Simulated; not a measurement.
Is this YNbTl stable against decomposition?

The calculation used DFT PBE, scalar-relativistic, plane waves, PAW. Settings: cutoff 420 eV, Γ-centred meshes spaced at most about 0.3 Å⁻¹, and about 0.25 Å⁻¹ or finer for metals (2π included), Gaussian smearing. No spin polarisation.

Formation energies are uncorrected and refer to the elements' standard structures at the same level.

These are static total energies at zero pressure. Spin–orbit coupling, which can matter for Tl, is left out.

The competitors are the elements and 5 reference phases of this chemical system (from databases or known types: Nb3Tl, Y3Tl5, Y5Tl3, YTl, YTl3), relaxed at the same level; other known phases may be missing.

The candidate was reached from: NaBeAs type (P6_3/mmc).

```xyz
6
Lattice="5.2145 0.0000 0.0000 -2.6073 4.5159 0.0000 0.0000 0.0000 5.9955" Properties=species:S:1:pos:R:3 pbc="T T T"
Y     0.0000    3.0106    1.4989
Y     2.6073    1.5053    4.4967
Nb    0.0000    0.0000    0.0000
Nb    0.0000    0.0000    2.9978
Tl    0.0000    3.0106    4.4967
Tl    2.6073    1.5053    1.4989
```

Question: Is it stable, and against what?

Answer: Not stable. Its formation energy is 0.138 eV/atom. The lowest competing mixture at this composition is this:

```json
{"phase": "Nb", "space group": "-", "source": "element", "share of atoms": "0.3333", "ΔE_f (eV/atom)": "0.000"}
{"phase": "YTl", "space group": "Pm-3m (No. 221)", "source": "COD", "share of atoms": "0.6667", "ΔE_f (eV/atom)": "-0.379"}
```

The mixture lies at -0.253 eV/atom, and the candidate lies 0.39 eV/atom above it. The candidate matches no cell in the subsets of the Crystallography Open Database and the Materials Project at hand. A phase this far over the hull is unlikely to be made.
